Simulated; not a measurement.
Input:

Input:
```yaml
crystal:
  lattice:
    - [2.3350139402, 1.3481209269, 11.2968558319]
    - [-2.3350139402, 1.3481209269, 11.2968558319]
    - [0.0, -2.6962418539, 11.2968558319]
  atoms:
    - { symbol: K, position: [0.0, 0.0, 0.0] }
    - { symbol: K, position: [0.7777871459, 0.7777871459, 0.7777871459] }
    - { symbol: K, position: [0.2222128541, 0.2222128541, 0.2222128541] }
kpoints:
  mp_grid: { grid: [10, 10, 10] }
  band_path:
    path:
      - [[0.0, 0.0, 0.0], [0.5, 0.5, 0.5], [0.8238392887, 0.1761607113, 0.5]]  # Γ-T-H_2
      - [[0.5, -0.1761607113, 0.1761607113], [0.5, 0.0, 0.0], [0.0, 0.0, 0.0], [0.3380803556, -0.3380803556, 0.0]]  # H_0-L-Γ-S_0
      - [[0.6619196444, 0.0, 0.3380803556], [0.5, 0.0, 0.5], [0.0, 0.0, 0.0]]  # S_2-F-Γ
    npoints: 16
basis: { xc_grid: 2 }
hamiltonian:
  xc: pbesol
  pseudopotentials: { kind: paw }
scf:
  n_extra_bands: 8
  convergence: { dr2_threshold: 0.0000000001 }
  occupations: { method: gaussian, width: 0.1 }
checkpoint: { write: metal.run }
output:
  forces: true
  stress: true
  eigenvalues: true
  cutoff_correction: 700 eV
  dos:
    e_range: [-15.0, 12.0]
    de: 0.05
    nscf_kmesh: { grid: [16, 16, 16] }
    projected: { site_lists: { cell: [K] } }
```

Output (shortened):

```
basis.fft_grid_basis auto: the FFT boxes are laid along the combinations [[1, 0, -1], [0, 1, -1], [0, 0, 1]] of the cell's own vectors, 4.670, 4.670 and 11.614 …
Pseudopotential: K, paw, valence charge 9
Functional definition: PBEsol
Crystal: 3 atoms, lattice volume = 213.367 Å³
Basis set: ecut = 420 eV, 4195 PW (Γ), FFT grids on a1−a3, a2−a3, a3, exchange–correlation on 64×64×160 points (8 copies of the dense FFT grid, shifted against one another)
Bands: 22, of which v1, the nominal top of the filled ones, is band 14 counted from 1 (13 counted from 0)
Symmetry: 12 space group operations
Space group: R-3m (ITA 166), of the structure as read, at distance tolerance 6.0e-5 Å
k-points: 116 of 1000
SCF iter   1: F=—  HF=-4548.093225 eV  |F-HF|=—  |Δ(HF+E_count)|=         —  Δρ=1.15e-3  dr2=1.23e-3  ethr=1.77e-3  ⟨swp⟩=6.9  Hψ=14724  notcnv=0  defer=11
preconditioner: auto → Kerker (q_TF=auto, 1.933 Å⁻¹)
SCF iter   2: F=—  HF=-4548.092211 eV  |F-HF|=—  |Δ(HF+E_count)|=   1.01e-3  Δρ=5.48e-4  dr2=2.39e-4  ethr=4.55e-6  ⟨swp⟩=2.5  Hψ=4998  notcnv=0  defer=14
SCF iter   3: F=—  HF=-4548.092215 eV  |F-HF|=—  |Δ(HF+E_count)|=   3.88e-6  Δρ=9.82e-5  dr2=2.28e-5  ethr=8.85e-7  ⟨swp⟩=2.1  Hψ=3565  notcnv=0  defer=14
SCF iter   4: F=—  HF=-4548.092218 eV  |F-HF|=—  |Δ(HF+E_count)|=   3.29e-6  Δρ=2.92e-5  dr2=4.74e-6  ethr=8.44e-8  ⟨swp⟩=2.2  Hψ=2889  notcnv=0  defer=14
SCF iter   5: F=—  HF=-4548.092217 eV  |F-HF|=—  |Δ(HF+E_count)|=   6.82e-7  Δρ=5.83e-6  dr2=1.13e-7  ethr=1.75e-8  ⟨swp⟩=1.0  Hψ=2270  notcnv=0  defer=14
SCF iter   6: F=—  HF=-4548.092269 eV  |F-HF|=—  |Δ(HF+E_count)|=   5.13e-5  Δρ=1.34e-6  dr2=1.58e-8  ethr=4.19e-10  ⟨swp⟩=2.8  Hψ=3840  notcnv=0  defer=14
SCF iter   7: F=—  HF=-4548.092269 eV  |F-HF|=—  |Δ(HF+E_count)|=  1.63e-10  Δρ=4.72e-7  dr2=1.84e-9  ethr=5.84e-11  ⟨swp⟩=1.1  Hψ=2291  notcnv=0  defer=14
SCF iter   8: F=—  HF=-4548.092269 eV  |F-HF|=—  |Δ(HF+E_count)|=  1.51e-10  Δρ=1.83e-7  dr2=1.16e-10  ethr=6.81e-12  ⟨swp⟩=2.4  Hψ=3512  notcnv=0  defer=14
SCF iter   9: F=-4548.092269 eV  HF=-4548.092269 eV  |F-HF|=1.00e-11  |Δ(HF+E_count)|=  2.73e-12  Δρ=5.73e-8  dr2=2.54e-11  ethr=1.00e-12  ⟨swp⟩=8.9  Hψ=10503  notcnv=0
SCF 1 converged in 9 iterations: F = -4548.092269 eV  dr2 = 2.54e-11
NSCF: frozen V_eff on 115 k-points
NSCF: frozen V_eff on 417 k-points
SCF converged after 9 iterations
Free energy (F): -4548.092269 eV
Harris-Foulkes:  -4548.092269 eV  (|F-HF|=1.00e-11)
Internal energy: -4548.082094 eV  (E = F + TS)
E sigma→0 (E₀):  -4548.087182 eV
Entropy (-TS):   -0.010174 eV (-3.391 meV/atom)
Estimated correction to a cutoff of 700 eV: -0.000083 eV
Fermi energy:    1.838283 eV
--- Per-component energies (eV) ---
  E_band       = -423.528787
  E_kinetic    = 755.872754
  E_local      = -2241.996014  (includes V_loc(G=0)·N_el)
  E_nonlocal   = 41.492303
  E_hartree    = 797.219310
  E_xc         = -395.967449
  E_vxc        = -485.075545  (∫ρ·V_xc dr)
  E_paw        = -2285.447703  (= ΣΔE_a)
  E_vpaw       = -88.260933  (= ΣTr[D̂ρ^β])
  E_aug_tail   = -0.000010  (compensation charges beyond the density's cutoff)
  E_ewald      = -1219.578942
  E_core_change = 0.323655  (= ΣΔE_core)
  E_smearing   = -0.010174  (= −TS)
  E_closure    =  0.000000  (closes the sum)
  Σ components = -4548.092269   (vs F -4548.092269, Δ=0.00e0)
  [band-id]    e_kinetic+e_local+e_nonlocal+2·e_hartree+e_vxc+e_vpaw+e_augmentation_tail = -423.528825   (vs E_band -423.528787, Δ=-3.74e-5)
--- Forces (eV/Å), atoms counted from 1 ---
  atom   1  K      0.00000000     0.00000000     0.00000000
  atom   2  K      0.00000000     0.00000000    -0.00015468
  atom   3  K      0.00000000     0.00000000     0.00015468
  max |Σ_I F_I| component: 0.0 eV/Å
--- Stress (GPa, compression-positive) ---
        0.000448       0.000000       0.000000
        0.000000       0.000448       0.000000
        0.000000       0.000000       0.000534
  P = ⅓ Tr σ = 0.0005 GPa (0.005 kbar)
--- Band table (eV; the first three rows and the last of 116) ---
  k-point 0: bands = ["-30.1176", "-30.1141", "-30.1139", "-13.6877", "-13.6877", "-13.6376", "-13.6376", "-13.6372", "-13.6372", "-13.6289", "-13.6289", "-13.6284", "-0.3580", "0.9307", "0.9310", "3.9022", "3.9069", "5.9015", "5.9015", "5.9923", "5.9923", "6.1086"]
  k-point 1: bands = ["-30.1172", "-30.1140", "-30.1136", "-13.6889", "-13.6847", "-13.6430", "-13.6407", "-13.6392", "-13.6385", "-13.6346", "-13.6298", "-13.6294", "-0.2500", "0.9481", "1.1079", "3.8498", "4.0508", "5.5430", "5.6035", "5.9510", "5.9911", "6.0330"]
  k-point 2: bands = ["-30.1162", "-30.1135", "-30.1130", "-13.6882", "-13.6831", "-13.6556", "-13.6500", "-13.6481", "-13.6433", "-13.6422", "-13.6323", "-13.6321", "0.0676", "1.1555", "1.4676", "3.8843", "4.2323", "4.7915", "4.9771", "5.4848", "6.0274", "6.0770"]
  k-point 115: bands = ["-30.1165", "-30.1163", "-30.1128", "-13.7071", "-13.6484", "-13.6483", "-13.6402", "-13.6402", "-13.6319", "-13.6319", "-13.6316", "-13.6316", "-0.0202", "-0.0201", "2.2065", "2.4504", "5.3603", "5.3769", "5.8829", "5.8829", "6.0609", "6.0609"]
```

Cost: around 110 core-seconds (rough) on shared cores.

The first step of the workflow began from a Materials Project structure, measured or hypothetical; the Crystallography Open Database copy checked does not list it. It is not the phase usual at ambient conditions (space group No. 229). The PBEsol relaxation kept the symmetry of its start; its stability against distortions is not shown here.

Potentials: the later of the program's two PAW sets.

The program is a plane-wave DFT code.
